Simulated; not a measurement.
## RaSe (CrB-type structure)

Method: PBEsol, scalar-relativistic; no spin polarisation; PAW, 600 eV, Γ-centred 6×6×6 mesh, 0.05 eV Gaussian smearing; PAW files: the program's generated set soft_2.

```cif
data_structure
_symmetry_space_group_name_H-M 'P 1'
_symmetry_Int_Tables_number 1
_cell_length_a 6.6144
_cell_length_b 6.6144
_cell_length_c 5.2141
_cell_angle_alpha 90.000
_cell_angle_beta 90.000
_cell_angle_gamma 142.044
_cell_volume 140.31
loop_
_atom_site_label
_atom_site_type_symbol
_atom_site_fract_x
_atom_site_fract_y
_atom_site_fract_z
_atom_site_occupancy
Ra1 Ra 0.88189 0.11811 0.25000 1
Ra2 Ra 0.11811 0.88189 0.75000 1
Se1 Se 0.61908 0.38092 0.25000 1
Se2 Se 0.38092 0.61908 0.75000 1
```

This is a trial structure: the heavier alkaline earths' oxides and chalcogenides take the rock-salt structure.

**Question.** Which orbitals make up the states within about 0.6 eV of the valence edge?

**Answer.** Se 4p 96 % (shares among the projected shells); the gap is 1.89 eV. The projected shells catch only 12 % of the states at the conduction edge, which lie mostly on empty orbitals that aren't projected.

Density of states (tetrahedra, averaged over 0.3 eV; states/eV per cell of 4 atoms; energy in eV from the Fermi level):

```csv
E (eV),DOS
-3.70,0.0
-3.40,0.6
-3.10,1.9
-2.80,5.0
-2.50,5.2
-2.20,5.1
-1.90,6.2
-1.60,6.1
-1.30,8.8
-1.00,1.1
-0.70,0.0
-0.40,0.0
-0.10,0.0
0.20,0.0
0.50,0.0
0.80,0.0
1.10,0.1
1.40,0.5
1.70,1.4
2.00,3.1
2.30,3.7
2.60,3.5
2.90,3.4
3.20,3.1
3.50,4.6
3.80,4.7
4.10,3.7
```

Formal charges Ra²⁺, Se²⁻ balance and leave closed shells on every ion, so a band insulator is expected, and the gap is 1.89 eV.

Kohn–Sham gaps of semilocal functionals lie under measured ones, often by a third or more. Spin–orbit coupling, which matters for such heavy elements, is left out.

Run time: the PBEsol single point behind this (4 atoms in its input) took 26 s of wall time on 4 threads of Intel Xeon 6975P-C (Granite Rapids), with a peak memory of 1.7 GiB. The command was `dft run input.yaml --threads 4 --pin off --max-ram 4096MiB --backend cpu --events-out ev --progress --plain --runs-dir out`. The host was shared with other jobs. The program was a development build.
